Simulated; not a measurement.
An input:

Input:
```yaml
crystal:
  lattice:
    - [3.9660656164, 0.0, 0.0]
    - [-1.9830328082, 3.4347135769, 0.0]
    - [0.0, 0.0, 13.0195522497]
  atoms:
    - { symbol: Ge, position: [0.0, 0.0, 0.4068115636] }
    - { symbol: Ge, position: [0.0, 0.0, 0.5931884364] }
    - { symbol: Ge, position: [0.0, 0.0, 0.9068115636] }
    - { symbol: Ge, position: [0.0, 0.0, 0.0931884364] }
    - { symbol: Ge, position: [0.3333333333, 0.6666666667, 0.3441459209] }
    - { symbol: Ge, position: [0.6666666667, 0.3333333333, 0.6558540791] }
    - { symbol: Ge, position: [0.6666666667, 0.3333333333, 0.8441459209] }
    - { symbol: Ge, position: [0.3333333333, 0.6666666667, 0.1558540791] }
kpoints:
  mp_grid: { grid: [12, 12, 4] }
  band_path:
    path:
      - [[0.0, 0.0, 0.0], [0.5, 0.0, 0.0], [0.3333333333, 0.3333333333, 0.0], [0.0, 0.0, 0.0], [0.0, 0.0, 0.5], [0.5, 0.0, 0.5], [0.3333333333, 0.3333333333, 0.5], [0.0, 0.0, 0.5]]  # Γ-M-K-Γ-A-L-H-A
      - [[0.5, 0.0, 0.5], [0.5, 0.0, 0.0]]  # L-M
      - [[0.3333333333, 0.3333333333, 0.5], [0.3333333333, 0.3333333333, 0.0]]  # H-K
    npoints: 12
basis: { xc_grid: 2 }
hamiltonian:
  xc: lda
  pseudopotentials: { kind: paw }
scf:
  n_extra_bands: 16
  convergence: { dr2_threshold: 0.0000000001 }
  occupations: { method: gaussian, width: 0.05 }
checkpoint: { write: metal.run }
output:
  forces: true
  stress: true
  eigenvalues: true
  cutoff_correction: 700 eV
  dos:
    e_range: [-15.0, 12.0]
    de: 0.05
    nscf_kmesh: { grid: [18, 18, 5] }
    projected: { site_lists: { cell: [Ge] } }
```

Task: How many symmetry operations and irreducible k-points will the run report?

Result: 24 operations, 57 of 576 k-points.

Task: With a cutoff of 420 eV, how many plane waves at Γ?

Result: 3523.

It took very roughly 2.4 core-minutes on shared server cores.

Space group P6_3/mmc. The first step of the workflow began from a Materials Project structure, measured or hypothetical; the Crystallography Open Database copy checked does not list it. It is not the phase usual at ambient conditions (space group No. 227). The LDA relaxation kept the symmetry of its start; whether a distortion lowers the energy is not shown.

Potentials: the later of the program's two PAW sets.

The program is a plane-wave DFT code.
